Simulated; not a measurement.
Crystals of one structure type (rock salt) and one family of elements, relaxed and computed with PBE in a plane-wave PAW code.

| crystal | V (Å³/atom) | B₀ by P(V) fit (GPa) |
|---|---|---|
| WC | 10.50 | 365 |
| SiMo | 15.66 | ? |
| SiW | 15.87 | 188 |
| GeMo | 16.97 | 158 |
| GeW | 17.13 | 171 |

Fit a straight line to ln B₀ against ln V and predict the withheld value.

Least squares on the 4 shown rows: ln B₀ = -1.64 × ln V + (9.758), with a scatter of 3 %. For SiMo this gives 190. The run itself gave 173, outside the scatter: the line misses something about this case.

Constructed cells (a structure type filled with these elements, in neither database checked): SiMo, rock salt; SiW, rock salt; GeMo, rock salt; GeW, rock salt. Not the usual ambient phase: WC, rock salt. All cells were relaxed under the symmetry of their starts (and spin orders); stability against distortions was not tested throughout. Rows with no word on spin ran without spin polarisation. Scalar-relativistic: spin–orbit coupling is off unless named, which matters more the heavier the elements.

Potentials: the later of the program's two PAW sets.
